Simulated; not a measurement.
## Vacancy hop by nudged elastic band: LaH$_{2}$

input.yaml:

```yaml
crystal:
  lattice:
    - [0.0, 5.596286, 5.596286]
    - [5.596286, 0.0, 5.596286]
    - [5.596286, 5.596286, 0.0]
  atoms:
    - { symbol: H, position: [0.12996184, 0.12714439, 0.12134067] }
    - { symbol: H, position: [0.37822209, 0.37352545, 0.37273266] }
    - { symbol: La, position: [0.00279779, -0.00564772, -0.00091819] }
    - { symbol: H, position: [0.12618829, 0.12679143, 0.62692576] }
    - { symbol: H, position: [0.3754386, 0.37866084, 0.87392261] }
    - { symbol: H, position: [0.12691782, 0.62492352, 0.12645218] }
    - { symbol: H, position: [0.3769985, 0.87826417, 0.37356986] }
    - { symbol: La, position: [0.00125558, 0.50143469, -0.00047751] }
    - { symbol: H, position: [0.12669624, 0.62693729, 0.622139] }
    - { symbol: H, position: [0.37732049, 0.87103993, 0.87489171] }
    - { symbol: La, position: [0.00158729, 0.497365, 0.49840267] }
    - { symbol: H, position: [0.62582465, 0.1222983, 0.12360933] }
    - { symbol: H, position: [0.87274542, 0.37171689, 0.37822763] }
    - { symbol: La, position: [0.49551401, 0.00252818, 0.00352335] }
    - { symbol: H, position: [0.62385087, 0.12913456, 0.61788821] }
    - { symbol: H, position: [0.87074081, 0.3755352, 0.87088689] }
    - { symbol: La, position: [0.50355002, -0.00222343, 0.49958212] }
    - { symbol: H, position: [0.63227555, 0.6181959, 0.12806536] }
    - { symbol: H, position: [0.87337555, 0.87549804, 0.37652421] }
    - { symbol: La, position: [0.50359288, 0.49596001, -0.00077542] }
    - { symbol: H, position: [0.62131237, 0.62895134, 0.62359019] }
    - { symbol: H, position: [0.87764694, 0.87148227, 0.87817311] }
    - { symbol: La, position: [0.49925488, 0.49878758, 0.50252656] }
kpoints:
  mp_grid: { grid: [2, 2, 2] }
magnetization:
  spin_polarized: false
scf:
  occupations: { method: fermi_dirac, width: 0.05 }
hamiltonian:
  pseudopotentials: { kind: paw }
  xc: pbe
basis:
  ecutwfc: 420
neb:
  images: 5
  relax_end_points: true
  climbing: true
  f_tol: 0.1
  max_iterations: 40
  order_check: false
  final_atoms:
    - { symbol: H, position: [0.12996184, 0.12714439, 0.12134067] }
    - { symbol: H, position: [0.37822209, 0.37352545, 0.37273266] }
    - { symbol: La, position: [0.00279779, -0.00564772, -0.00091819] }
    - { symbol: H, position: [0.12618829, 0.12679143, 0.62692576] }
    - { symbol: H, position: [0.3754386, 0.37866084, 0.87392261] }
    - { symbol: H, position: [0.12691782, 0.62492352, 0.12645218] }
    - { symbol: H, position: [0.3769985, 0.87826417, 0.37356986] }
    - { symbol: La, position: [0.00125558, 0.50143469, -0.00047751] }
    - { symbol: H, position: [0.12669624, 0.62693729, 0.622139] }
    - { symbol: H, position: [0.37732049, 0.87103993, 0.87489171] }
    - { symbol: La, position: [-0.00038895, 0.99577495, 0.50340485] }
    - { symbol: H, position: [0.62582465, 0.1222983, 0.12360933] }
    - { symbol: H, position: [0.87274542, 0.37171689, 0.37822763] }
    - { symbol: La, position: [0.49551401, 0.00252818, 0.00352335] }
    - { symbol: H, position: [0.62385087, 0.12913456, 0.61788821] }
    - { symbol: H, position: [0.87074081, 0.3755352, 0.87088689] }
    - { symbol: La, position: [0.50355002, -0.00222343, 0.49958212] }
    - { symbol: H, position: [0.63227555, 0.6181959, 0.12806536] }
    - { symbol: H, position: [0.87337555, 0.87549804, 0.37652421] }
    - { symbol: La, position: [0.50359288, 0.49596001, -0.00077542] }
    - { symbol: H, position: [0.62131237, 0.62895134, 0.62359019] }
    - { symbol: H, position: [0.87764694, 0.87148227, 0.87817311] }
    - { symbol: La, position: [0.49925488, 0.49878758, 0.50252656] }
```

Launch command:

```bash
dft run input.yaml --threads 4 --pin off --max-ram 8192MiB --backend cpu --events-out ev --progress --plain --runs-dir out
```

Origin of the cell: a database entry, scaled a little.

The cell is 2×2×2 cells of LaH2 with one La taken out; atom 11 (La) hops into the empty site, 3.96 Å away before the end points are relaxed. All atoms were shaken by about 0.02 Å first.

Output (shortened):

```
Warning: neb: disabling space-group detection — the band's intermediate images generally break the endpoint symmetry, so no spatial operation reduces the k-mesh or symmetrises the density, ex […]
Pseudopotentials: kind: paw
Pseudopotential: H, paw, valence charge 1, recommended cutoff 420 eV (normal), H.paw
Pseudopotential: La, paw, valence charge 11, recommended cutoff 420 eV (normal), La.paw
Functional definition: PBE
  exchange = pbe_x(kappa = kappa, mu = beta*pi^2/3)
  correlation = pbe_c(beta = beta)
parallel-image band execution: 4 concurrent image workers
NEB image 0
Crystal: 23 atoms, lattice volume = 350.534 Å³
Basis set: ecut = 420 eV, 6855 PW (Γ), exchange–correlation on 108×108×108 points (8 copies of the dense FFT grid, shifted against one another)
Bands: 70, of which v1, the nominal top of the filled ones, is band 47 counted from 1 (46 counted from 0)
[… 6 lines left out …]
Initial density: superposition of atomic densities (neutral atoms: chi_scale 0, normalization atom), corrected by the library's trained network
Functional: x = pbe(κ = 0.804, μ = 0.219515), c = pbe(β = 0.066725)
SCF iter   1: F=—  HF=-44015.530648 eV  Δρ=3.13e-3  dr2=1.18e-1
SCF iter   2: F=—  HF=-44015.503595 eV  Δρ=1.46e-3  dr2=5.31e-3  defer=106
SCF iter   3: F=—  HF=-44015.505434 eV  Δρ=3.46e-4  dr2=1.11e-3  defer=106
[… 2 lines left out …]
SCF iter   6: F=—  HF=-44015.505365 eV  Δρ=1.43e-5  dr2=1.82e-6  defer=93
SCF iter   7: F=—  HF=-44015.505365 eV  Δρ=5.52e-6  dr2=2.81e-7  defer=93
SCF iter   8: F=-44015.505365 eV  HF=-44015.505365 eV  Δρ=2.20e-6  dr2=3.52e-8
NEB iter   1: max|band force component| = 1.454e1 eV/Å  barrier→ = 8.0591 eV  barrier← = 8.0590 eV  Δτ_max = 0.1954 Å  (64 SCF iters)
NEB iter   2: max|band force component| = 5.733e0 eV/Å  barrier→ = 4.2538 eV  barrier← = 4.2538 eV  Δτ_max = 0.1939 Å  (46 SCF iters)
NEB iter   3: max|band force component| = 2.047e0 eV/Å  barrier→ = 2.4332 eV  barrier← = 2.4332 eV  Δτ_max = 0.1972 Å  (48 SCF iters)
NEB iter   4: max|band force component| = 1.166e0 eV/Å  barrier→ = 1.9973 eV  barrier← = 1.9973 eV  Δτ_max = 0.1937 Å  (43 SCF iters)
NEB iter   5: max|band force component| = 5.185e-1 eV/Å  barrier→ = 1.8814 eV  barrier← = 1.8814 eV  Δτ_max = 0.1956 Å  (39 SCF iters)
NEB iter   6: max|band force component| = 3.820e-1 eV/Å  barrier→ = 1.7605 eV  barrier← = 1.7605 eV  CI = image 3  Δτ_max = 0.0963 Å  (41 SCF iters)
NEB iter   7: max|band force component| = 2.669e-1 eV/Å  barrier→ = 1.6712 eV  barrier← = 1.6712 eV  CI = image 3  Δτ_max = 0.0328 Å  (36 SCF iters)
NEB iter   8: max|band force component| = 8.876e-2 eV/Å  barrier→ = 1.6532 eV  barrier← = 1.6532 eV  CI = image 3  Δτ_max = 0.0453 Å  (33 SCF iters)
NEB iter   9: max|band force component| = 8.581e-2 eV/Å  barrier→ = 1.6501 eV  barrier← = 1.6501 eV  CI = image 3  Δτ_max = 0.0000 Å  (6 SCF iters)
--- NEB band (7 images, 9 band iterations, 356 SCF iterations, 131 more in tests of the images' electronic states and relaxations of end points) ---
  forward barrier  = 1.650073 eV
  backward barrier = 1.650063 eV
  lagrangian_above_aufbau_ev (what the smearing adds, to first order; not taken off the barriers): saddle image -0.039194 eV, end points -0.025070 and -0.025094 eV
  climbing image's point = of an order that was not read
  energies are F+E_penalty+E_count in eV, relative to image 0
  image     s (Å)  Δ vs image 0  max|band force component| (eV/Å)
      0    0.0000      0.000000                                 —
      1    1.0393      0.155827                          1.147e-2
      2    2.0784      1.162841                          8.572e-2
  *   3    3.1277      1.650073                          8.197e-2
      4    4.1758      1.163928                          8.581e-2
      5    5.2146      0.156066                          1.133e-2
      6    6.2537      0.000011                                 —
```

The converged band:

```
image  path over all atoms (Å)  ΔF (eV)  La x     y  z (Å)
    0                     0.00    0.000  5.59  2.76   2.80
    1                     1.04    0.156  5.88  2.77   3.09
    2                     2.08    1.163  6.32  2.80   3.62
    3                     3.13    1.650  6.78  2.80   4.41
    4                     4.18    1.164  7.57  2.80   4.87
    5                     5.21    0.156  8.10  2.77   5.31
    6                     6.25    0.000  8.39  2.76   5.60
```

Highest image (3), forces in eV/Å:

```xyz
23
Lattice="0.000 5.596 5.596 5.596 0.000 5.596 5.596 5.596 0.000" Properties=species:S:1:pos:R:3:forces:R:3 pbc="T T T" image=3
H     1.221    1.492    1.043   -0.008   -0.006    0.001
H     4.553    4.114    4.380   -0.004    0.002    0.006
La   -0.088   -0.360    0.086   -0.023   -0.049    0.023
H     4.178    4.023    1.415   -0.010   -0.003    0.010
H     6.999    7.217    4.190   -0.004    0.000    0.004
H     4.551    1.492    4.373   -0.001   -0.006    0.008
H     6.810    4.114    6.637   -0.006    0.002    0.004
La    2.869    0.302    2.725   -0.004   -0.001    0.003
H     6.981    4.999    4.210    0.013   -0.023   -0.013
H     9.786    6.814    7.001    0.006    0.001   -0.007
La    6.783    2.796    4.407    0.026    0.082   -0.027
H     1.408    3.984    4.186   -0.002   -0.004    0.002
H     4.163    7.199    7.029    0.000   -0.016    0.000
La   -0.140    2.801    2.662    0.011    0.011    0.018
H     3.979    7.007    4.023   -0.014    0.003    0.002
H     7.159    9.778    7.228    0.003   -0.001   -0.005
La    2.876    5.298    2.719    0.016   -0.027   -0.016
H     4.185    4.385    7.005    0.006    0.001   -0.006
H     6.992    6.198    9.794    0.011    0.023   -0.011
La    2.932    2.801    5.734   -0.017    0.012   -0.010
H     7.168    7.007    7.211   -0.002    0.002    0.013
H     9.559    9.778    9.627    0.005   -0.001   -0.003
La    5.495    5.974    5.695   -0.001   -0.003    0.001
```

Barrier of this path: 1.65 eV forwards, 1.65 eV backwards, after 9 band iterations.

Caveats: no moments, though an odd count or open d shells may carry them; no spin-orbit coupling, though heavy elements are present; the k mesh is coarse if the cell is a metal; a small cell with a neutral vacancy and no spin, whose shape can make like sites unlike; the cell is held at a rescaled volume, and strain moves barriers; the hop was drawn among near neighbours and need not be the easiest path; few images and a loose tolerance, and neither the top nor the ends were tested for their order; another atom moves far along the path.

Time: 5.7 min on 4 threads of Arm Neoverse V1, on a shared host, peak memory 1.8 GiB, from the program's own first density.
